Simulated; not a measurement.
A relaxation computed with an electronic-structure code, from input to last step.

```yaml
crystal:
  lattice:
    - [2.3702859912, 1.3684852551, 5.4804692678]
    - [-2.3702859912, 1.3684852551, 5.4804692678]
    - [0.0, -2.7369705101, 5.4804692678]
  atoms:
    - { symbol: Zn, position: [0.0, 0.0, 0.0] }
    - { symbol: Zn, position: [0.5, 0.5, 0.5] }
    - { symbol: Ge, position: [0.25, 0.25, 0.25] }
    - { symbol: Ge, position: [0.75, 0.75, 0.75] }
    - { symbol: O, position: [0.512, 0.988, 0.25] }
    - { symbol: O, position: [0.25, 0.512, 0.988] }
    - { symbol: O, position: [0.988, 0.25, 0.512] }
    - { symbol: O, position: [0.488, 0.012, 0.75] }
    - { symbol: O, position: [0.75, 0.488, 0.012] }
    - { symbol: O, position: [0.012, 0.75, 0.488] }
basis:
  ecutwfc: 420
kpoints:
  mp_grid: { grid: [6, 6, 6] }
hamiltonian:
  xc: pbe
scf:
  occupations: { method: gaussian, width: 0.1 }
  lower_state_search: "off"
output:
  forces: true
  stress: true
  eigenvalues: true
relax:
  adjacent_minimum: "off"
  f_tol: 0.04
  max_steps: 70
  cell: { stress_tol: 0.4 }
```

```bash
dft run input.yaml --threads 1 --pin off --max-ram 2560MiB --backend cpu --events-out ev --progress --plain --runs-dir out
```

Computed with DFT PBE, scalar-relativistic, plane waves, PAW.

Of 11 frames 10 are shown, positions in Å and forces in eV/Å; the SCF threshold varies from step to step. Steps run on the plane waves of an earlier cell, with a Pulay correction in the pressure. The basis is chosen afresh for the last frame, the zero of the energies, and at times for earlier ones too; energy and pressure can step there, also at an unchanged geometry. Here that happened at step 8 (-16 meV/atom, 1.4 GPa); frames between the last choice of the basis and such a step carry an error that grows, as the cell changes, to that size.

```xyz
10
Lattice="2.3703 1.3685 5.4805 -2.3703 1.3685 5.4805 0.0000 -2.7370 5.4805" Properties=species:S:1:pos:R:3:forces:R:3 pbc="T T T" step=1 free_energy_over_end_meV_per_atom=6224.82 pressure_GPa=247.87
Zn    0.0000    0.0000    0.0000    0.0000    0.0000    0.0000
Zn    0.0000    0.0000    8.2207    0.0000    0.0000    0.0000
Ge    0.0000    0.0000    4.1104    0.0000    0.0000    0.0000
Ge    0.0000    0.0000   12.3311    0.0000    0.0000    0.0000
O    -1.1283    1.3685    9.5908   67.7100    0.0000    0.0000
O    -0.6210   -1.6613    9.5908  -33.8550   58.6386    0.0000
O     1.7493    0.2929    9.5908  -33.8550  -58.6386    0.0000
O     1.1283   -1.3685    6.8506  -67.7100    0.0000    0.0000
O     0.6210    1.6613    6.8506   33.8550  -58.6386    0.0000
O    -1.7493   -0.2929    6.8506   33.8550   58.6386    0.0000
10
Lattice="2.4796 1.4316 5.3867 -2.4796 1.4316 5.3867 0.0000 -2.8631 5.3867" Properties=species:S:1:pos:R:3:forces:R:3 pbc="T T T" step=2 free_energy_over_end_meV_per_atom=725.63 pressure_GPa=50.08
Zn    0.0000    0.0000    0.0000    0.0000    0.0000    0.0000
Zn    0.0000    0.0000    8.0801    0.0000    0.0000    0.0000
Ge    0.0000    0.0000    4.0401    0.0000    0.0000    0.0000
Ge    0.0000    0.0000   12.1202    0.0000    0.0000    0.0000
O    -0.9730    1.4316    9.4268   12.8178    0.0000    0.0000
O    -0.7533   -1.5584    9.4268   -6.4089   11.1005    0.0000
O     1.7263    0.1269    9.4268   -6.4089  -11.1005    0.0000
O     0.9730   -1.4316    6.7334  -12.8178    0.0000    0.0000
O     0.7533    1.5584    6.7334    6.4089  -11.1005    0.0000
O    -1.7263   -0.1269    6.7334    6.4089   11.1005    0.0000
10
Lattice="2.5619 1.4791 5.1244 -2.5619 1.4791 5.1244 0.0000 -2.9582 5.1244" Properties=species:S:1:pos:R:3:forces:R:3 pbc="T T T" step=3 free_energy_over_end_meV_per_atom=297.53 pressure_GPa=24.77
Zn    0.0000    0.0000    0.0000    0.0000    0.0000    0.0000
Zn    0.0000    0.0000    7.6865    0.0000    0.0000    0.0000
Ge    0.0000    0.0000    3.8433    0.0000    0.0000    0.0000
Ge    0.0000    0.0000   11.5298    0.0000    0.0000    0.0000
O    -0.9828    1.4791    8.9676    7.0712    0.0000    0.0000
O    -0.7895   -1.5907    8.9676   -3.5356    6.1238    0.0000
O     1.7723    0.1116    8.9676   -3.5356   -6.1238    0.0000
O     0.9828   -1.4791    6.4055   -7.0712    0.0000    0.0000
O     0.7895    1.5907    6.4055    3.5356   -6.1238    0.0000
O    -1.7723   -0.1116    6.4055    3.5356    6.1238    0.0000
10
Lattice="2.5605 1.4783 5.1128 -2.5605 1.4783 5.1128 0.0000 -2.9566 5.1128" Properties=species:S:1:pos:R:3:forces:R:3 pbc="T T T" step=4 free_energy_over_end_meV_per_atom=55.06 pressure_GPa=7.64
Zn    0.0000    0.0000    0.0000    0.0000    0.0000    0.0000
Zn    0.0000    0.0000    7.6692    0.0000    0.0000    0.0000
Ge    0.0000    0.0000    3.8346    0.0000    0.0000    0.0000
Ge    0.0000    0.0000   11.5038    0.0000    0.0000    0.0000
O    -0.8889    1.4783    8.9474    2.0182    0.0000    0.0000
O    -0.8358   -1.5090    8.9474   -1.0091    1.7478    0.0000
O     1.7247    0.0307    8.9474   -1.0091   -1.7478    0.0000
O     0.8889   -1.4783    6.3910   -2.0182    0.0000    0.0000
O     0.8358    1.5090    6.3910    1.0091   -1.7478    0.0000
O    -1.7247   -0.0307    6.3910    1.0091    1.7478    0.0000
10
Lattice="2.5897 1.4952 4.9482 -2.5897 1.4952 4.9482 0.0000 -2.9903 4.9482" Properties=species:S:1:pos:R:3:forces:R:3 pbc="T T T" step=5 free_energy_over_end_meV_per_atom=21.08 pressure_GPa=2.13
Zn    0.0000    0.0000    0.0000    0.0000    0.0000    0.0000
Zn    0.0000    0.0000    7.4223    0.0000    0.0000    0.0000
Ge    0.0000    0.0000    3.7111    0.0000    0.0000    0.0000
Ge    0.0000    0.0000   11.1334    0.0000    0.0000    0.0000
O    -0.8773    1.4952    8.6593    0.5974    0.0000    0.0000
O    -0.8562   -1.5073    8.6593   -0.2987    0.5173    0.0000
O     1.7335    0.0122    8.6593   -0.2987   -0.5173    0.0000
O     0.8773   -1.4952    6.1852   -0.5974    0.0000    0.0000
O     0.8562    1.5073    6.1852    0.2987   -0.5173    0.0000
O    -1.7335   -0.0122    6.1852    0.2987    0.5173    0.0000
10
Lattice="2.5895 1.4950 4.9560 -2.5895 1.4950 4.9560 0.0000 -2.9901 4.9560" Properties=species:S:1:pos:R:3:forces:R:3 pbc="T T T" step=7 free_energy_over_end_meV_per_atom=17.90 pressure_GPa=0.00
Zn    0.0000    0.0000    0.0000    0.0000    0.0000    0.0000
Zn    0.0000    0.0000    7.4340    0.0000    0.0000    0.0000
Ge    0.0000    0.0000    3.7170    0.0000    0.0000    0.0000
Ge    0.0000    0.0000   11.1510    0.0000    0.0000    0.0000
O    -0.8584    1.4950    8.6730   -0.0002    0.0000    0.0000
O    -0.8655   -1.4909    8.6730    0.0001   -0.0001    0.0000
O     1.7239   -0.0041    8.6730    0.0001    0.0001    0.0000
O     0.8584   -1.4950    6.1950    0.0002    0.0000    0.0000
O     0.8655    1.4909    6.1950   -0.0001    0.0001    0.0000
O    -1.7239    0.0041    6.1950   -0.0001   -0.0001    0.0000
10
Lattice="2.5895 1.4950 4.9560 -2.5895 1.4950 4.9560 0.0000 -2.9901 4.9560" Properties=species:S:1:pos:R:3:forces:R:3 pbc="T T T" step=8 free_energy_over_end_meV_per_atom=1.55 pressure_GPa=1.37
Zn    0.0000    0.0000    0.0000    0.0000    0.0000    0.0000
Zn    0.0000    0.0000    7.4340    0.0000    0.0000    0.0000
Ge    0.0000    0.0000    3.7170    0.0000    0.0000    0.0000
Ge    0.0000    0.0000   11.1510    0.0000    0.0000    0.0000
O    -0.8584    1.4950    8.6730   -0.0151    0.0000    0.0000
O    -0.8655   -1.4909    8.6730    0.0075   -0.0131    0.0000
O     1.7239   -0.0041    8.6730    0.0075    0.0131    0.0000
O     0.8584   -1.4950    6.1950    0.0151    0.0000    0.0000
O     0.8655    1.4909    6.1950   -0.0075    0.0131    0.0000
O    -1.7239    0.0041    6.1950   -0.0075   -0.0131    0.0000
10
Lattice="2.6052 1.5041 4.9074 -2.6052 1.5041 4.9074 0.0000 -3.0083 4.9074" Properties=species:S:1:pos:R:3:forces:R:3 pbc="T T T" step=9 free_energy_over_end_meV_per_atom=0.27 pressure_GPa=0.53
Zn    0.0000    0.0000    0.0000    0.0000    0.0000    0.0000
Zn    0.0000    0.0000    7.3610    0.0000    0.0000    0.0000
Ge    0.0000    0.0000    3.6805    0.0000    0.0000    0.0000
Ge    0.0000    0.0000   11.0416    0.0000    0.0000    0.0000
O    -0.8713    1.5041    8.5879   -0.0219    0.0000    0.0000
O    -0.8669   -1.5067    8.5879    0.0110   -0.0190    0.0000
O     1.7383    0.0025    8.5879    0.0110    0.0190    0.0000
O     0.8713   -1.5041    6.1342    0.0219    0.0000    0.0000
O     0.8669    1.5067    6.1342   -0.0110    0.0190    0.0000
O    -1.7383   -0.0025    6.1342   -0.0110   -0.0190    0.0000
10
Lattice="2.6111 1.5075 4.9099 -2.6111 1.5075 4.9099 0.0000 -3.0150 4.9099" Properties=species:S:1:pos:R:3:forces:R:3 pbc="T T T" step=10 free_energy_over_end_meV_per_atom=0.40 pressure_GPa=-0.02
Zn    0.0000    0.0000    0.0000    0.0000    0.0000    0.0000
Zn    0.0000    0.0000    7.3649    0.0000    0.0000    0.0000
Ge    0.0000    0.0000    3.6824    0.0000    0.0000    0.0000
Ge    0.0000    0.0000   11.0473    0.0000    0.0000    0.0000
O    -0.8769    1.5075    8.5923    0.0017    0.0000    0.0000
O    -0.8671   -1.5132    8.5923   -0.0008    0.0015    0.0000
O     1.7440    0.0057    8.5923   -0.0008   -0.0015    0.0000
O     0.8769   -1.5075    6.1374   -0.0017    0.0000    0.0000
O     0.8671    1.5132    6.1374    0.0008   -0.0015    0.0000
O    -1.7440   -0.0057    6.1374    0.0008    0.0015    0.0000
10
Lattice="2.6111 1.5075 4.9099 -2.6111 1.5075 4.9099 0.0000 -3.0150 4.9099" Properties=species:S:1:pos:R:3:forces:R:3 pbc="T T T" step=11 free_energy_over_end_meV_per_atom=0.00 pressure_GPa=-0.01
Zn    0.0000    0.0000    0.0000    0.0000    0.0000    0.0000
Zn    0.0000    0.0000    7.3649    0.0000    0.0000    0.0000
Ge    0.0000    0.0000    3.6824    0.0000    0.0000    0.0000
Ge    0.0000    0.0000   11.0473    0.0000    0.0000    0.0000
O    -0.8769    1.5075    8.5923    0.0019    0.0000    0.0000
O    -0.8671   -1.5132    8.5923   -0.0010    0.0017    0.0000
O     1.7440    0.0057    8.5923   -0.0010   -0.0017    0.0000
O     0.8769   -1.5075    6.1374   -0.0019    0.0000    0.0000
O     0.8671    1.5132    6.1374    0.0010   -0.0017    0.0000
O    -1.7440   -0.0057    6.1374    0.0010    0.0017    0.0000
```

The start puts this composition into another compound's structure type, which needn't suit it. At the end the space group is R-3c (tolerance 0.05 Å).

It took 2.8 min on 1 thread of Arm Neoverse V1, on a shared host, peak memory 0.5 GiB.

The k mesh is coarse.